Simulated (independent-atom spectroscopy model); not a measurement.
Calculated thin-foil intensities (RBEB ionisation, xraylib yields and rates) for an ideal detector. Only a fixed set of main lines is modelled (Kα, Kβ; from Sc Lℓ, Lη, Lα, Lβ1-4,6,15, Lγ1-3; from Gd Mα and Mβ, which are rough), and Siegbahn partners within 80 eV are merged at their weighted mean. Lines under 0.5 % are left out. Conditions: 120 keV beam, spectrum up to 10 keV.

Question: Which composition gives this spectrum?

```tsv
energy (keV)	relative intensity
1.487	39.3
1.554	0.52
1.582	4.0
1.649	1.5
1.806	100.0
1.872	42.9
1.902	0.59
1.943	5.9
2.196	0.75
2.503	3.7
2.660	1.1
2.838	98.1
2.990	36.4
3.062	8.4
3.087	0.68
3.172	7.9
3.329	3.0
3.553	1.5
```

In this model the signal per atom, relative to the largest, is 0.785 for the peak at 1.487, 1.00 for the peak at 1.806, 0.981 for the peak at 2.838.

A. Sr₂AlPd
B. Sr₂Al₃Pd₃
C. Sr₂AlPd₂
D. Sr₂Al₃Pd₄

Answer: C. Assignments: 1.487 Al Kα1,2, 1.554 Al Kβ1,3, 1.582 Sr Lℓ, 1.649 Sr Lη, 1.806 Sr Lα1,2, 1.872 Sr Lβ1, 1.902 Sr Lβ6, 1.943 Sr Lβ3,4, 2.196 Sr Lγ2,3, 2.503 Pd Lℓ, 2.660 Pd Lη, 2.838 Pd Lα1,2, 2.990 Pd Lβ1, 3.062 Pd Lβ3,4, 3.087 Pd Lβ6, 3.172 Pd Lβ2,15, 3.329 Pd Lγ1, 3.553 Pd Lγ2,3. Intensity over signal per atom gives Al 39.3/0.785 ≈ 50, Sr 100.0/1.00 ≈ 100, Pd 98.1/0.981 ≈ 100, in the ratio 1 : 2 : 2.
